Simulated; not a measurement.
LiGaO$_{2}$:
Space group R-3m, hexagonal axes (No. 166); a = b = 2.946 Å, c = 14.624 Å, α = β = 90.00°, γ = 120.00°

```csv
atom,site,symmetry,x,y,z
Ga,3a,-3m,0.0000,0.0000,0.0000
Li,3b,-3m,0.0000,0.0000,0.5000
O,6c,3m,0.0000,0.0000,0.2583
```
(The calculation used a cell of 4 atoms; values per cell refer to that cell.)

Relaxed at zero pressure with PBE (plane waves, PAW).

### Question
The volume is raised by 6 % and shape and atoms relax at that volume. What pressure results, and how do the axes share the change?

### Answer
-6.2 GPa; a 1.5 %, b 1.5 %, c 2.9 %; the energy rises by 11 meV/atom.

### Question
The gap sampled on the k-mesh is 3.77 eV before. And after?

### Answer
3.41 eV.

### Question
Give the new structure.

### Answer

Space group R-3m, hexagonal axes (No. 166); a = b = 2.9899 Å, c = 15.0546 Å, α = β = 90.00°, γ = 120.00°

```
atom  site  symmetry       x       y       z
----  ----  --------  ------  ------  ------
Ga      3a       -3m  0.0000  0.0000  0.0000
Li      3b       -3m  0.0000  0.0000  0.5000
O       6c        3m  0.0000  0.0000  0.2604
```

The phase is kept; no other phase was compared at this pressure.

The cell is a constructed one: a structure type filled with these elements; the Crystallography Open Database copy checked does not list it. COD files the formula under space group No. 33, so this cell is another polymorph or a model. Whether it is the stable phase at ambient conditions was not checked. The cell was relaxed with PBE under the symmetry of its start; whether a distortion lowers the energy is not shown. Scalar-relativistic: spin–orbit coupling is off unless named, which matters more the heavier the elements.

Potentials: the later of the program's two PAW sets.
